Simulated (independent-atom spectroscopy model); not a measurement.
**Electron backscattering and penetration of Pr₃RuI₃**

Material: Pr₃RuI₃, density 5.869 g/cm³ (from a DFT-relaxed cell). Monte Carlo simulation with 6000 electron tracks, free-atom Dirac elastic cross sections and the Joy-Luo stopping power; no straggling, secondaries or channelling.

Input settings:

```yaml
task: "sem"
elements: ["Pr", "Ru", "I"]
counts: [3, 1, 3]
density: 5.869   # g/cm^3
beam_energy: [5, 15, 50]   # keV
tilt: 70   # deg
```

Beam tilt 70° from the normal.

```tsv
beam (keV)	backscatter coefficient	mean exit energy / beam energy	depth holding 99 % of tracks (nm)	median deposition depth (nm)	radius holding 90 % of exits (nm)
5	0.63	0.82	170	39	97
15	0.66	0.85	920	230	490
50	0.68	0.86	6500	1700	3400
```

Run: 1.9 s of CPU time on 1 thread of Intel(R) Xeon(R) Processor @ 2.60GHz (shared host), peak memory 0.87 GiB.
